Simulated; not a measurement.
Q: Ge$_{3}$N$_{4}$ in space group Fd-3m (No. 227; Ge on 16c, Ge on 8b, N on 32e) is relaxed with the unnamed program at the LDA level (PAW). What lattice parameters of the conventional cell result?

A: a = 8.165 Å.

Q: Give the free coordinates with the occupied sites.

A: In one choice of origin and axes:

| atom | site | symmetry | x | y | z |
|---|---|---|---|---|---|
| Ge | 16c | .-3m | 0.1250 | 0.1250 | 0.1250 |
| Ge | 8b | -43m | 0.5000 | 0.5000 | 0.5000 |
| N | 32e | .3m | 0.3670 | 0.3670 | 0.3670 |

Q: Is it a metal or does it have a gap at this level?

A: A gap of 2.15 eV.

Symmetry was held in the LDA relaxation. Scalar-relativistic: spin–orbit coupling is off unless named, which matters more the heavier the elements.

Potentials: the later of the program's two PAW sets.
